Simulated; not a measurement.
Data:

P$_{2}$Pd:
```cif
data_P8Pd4
_chemical_formula_sum 'P8 Pd4'
_space_group_name_H-M_alt 'C2/c'
_space_group_IT_number 15
_space_group_name_Hall '-C 2yc'
_cell_length_a 6.89292
_cell_length_b 5.86506
_cell_length_c 5.88602
_cell_angle_alpha 90.000
_cell_angle_beta 121.699
_cell_angle_gamma 90.000
loop_
_atom_site_label
_atom_site_type_symbol
_atom_site_symmetry_multiplicity
_atom_site_Wyckoff_symbol
_atom_site_fract_x
_atom_site_fract_y
_atom_site_fract_z
_atom_site_occupancy
P1 P 8 f 0.18625 0.12408 0.33400 1
Pd1 Pd 4 c 0.25000 0.25000 0.00000 1
```
(The calculation used a cell of 6 atoms; values per cell refer to that cell.)

This is the r²SCAN-relaxed structure.

Problem. All from plane-wave PAW r²SCAN, unless another level is named. Predict the electron effective mass with spin–orbit coupling.

Solution. 0.084, 0.26, 1.1 mₑ (principal values).

Problem. Predict the band gap.

Solution. 0.55 eV (indirect).

Problem. Give the hole effective mass with spin–orbit coupling.

Solution. 0.48, 0.54, 26 mₑ (principal values).

The workflow started from a Materials Project entry (that database holds measured and hypothetical structures alike); the Crystallography Open Database copy checked does not list it. Whether it is the stable phase at ambient conditions was not checked. The r²SCAN relaxation kept the symmetry of its start; whether a distortion lowers the energy is not shown. No spin polarisation was allowed. Scalar-relativistic: spin–orbit coupling is off unless named, which matters more the heavier the elements.

Potentials: the later of the program's two PAW sets.
